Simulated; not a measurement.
# Does relaxation matter for the field gradients of Cs2HgSe2?

Start: a measured structure from the Crystallography Open Database (COD), atoms as given.

Space group Pbam (No. 55); a = 8.1849, b = 10.3302, c = 4.7112 Å.

| site | Wyckoff | site symmetry | x | y | z |
| --- | --- | --- | --- | --- | --- |
| Cs | 4h | ..m | 0.3922 | 0.8331 | 0.5000 |
| Hg | 2a | ..2/m | 0.5000 | 0.5000 | 0.0000 |
| Se | 4g | ..m | 0.2303 | 0.5945 | 0.0000 |

One atom of each set is listed.

All values are calculated (DFT, PBE, plane waves and PAW, scalar-relativistic, 420 eV cutoff, Γ-centred 4×3×6 k-points, Fermi–Dirac smearing 0.02 eV), not measured.

The largest force at the start is 0.40 eV/Å. Relaxing the ions at fixed cell moves them by 0.034 Å at most (atom 8, Se) and 0.024 Å rms. End positions:

Cs (0.3901, 0.8330, 0.5000)
Hg (0.5000, 0.5000, 0.0000)
Se (0.2264, 0.5956, 0.0000)

```
site  moved (Å)                        first shell before                         first shell after  V_zz before (10²¹ V/m²)  η before
  Cs      0.017  6 Se at 3.66–3.72 Å; also 1 Cs at 3.87 Å  6 Se at 3.65–3.72 Å; also 1 Cs at 3.89 Å                     6.99      0.33
  Hg      0.000                2 Se at 2.41 Å, angle 180°                2 Se at 2.45 Å, angle 180°                    -66.6      0.02
  Se      0.034                            1 Hg at 2.41 Å                            1 Hg at 2.45 Å                     34.6      0.02
```

(1) How do the gradients change?

Answers

(1) 

| site | V_zz after | η after | change of V_zz |
| --- | --- | --- | --- |
| Cs | 7.24 | 0.30 | +0.25 |
| Hg | -63.6 | 0.02 | +3.01 |
| Se | 36.6 | 0.02 | +2.01 |

The largest change of V_zz is on Hg, from -66.6 to -63.6. In per cent, |V_zz| changes by +4 on Cs, -5 on Hg, +6 on Se (all sites that start above 0.5).

Spin–orbit coupling is left out, which by the program's warning shifts gradients at and beside heavy atoms such as Hg by some per cent, and by up to a factor of two.

Timing: of two timed runs behind this (inputs of 10 atoms), the shorter took 81 s of wall time and the longer 3.3 min, on one thread of Arm Neoverse V1. Launch command: `dft run input.yaml --threads 1 --pin off --max-ram 3072MiB --backend cpu --events-out ev --progress --plain --runs-dir out`. The hosts were shared, so the times are rough. The program was a development build.
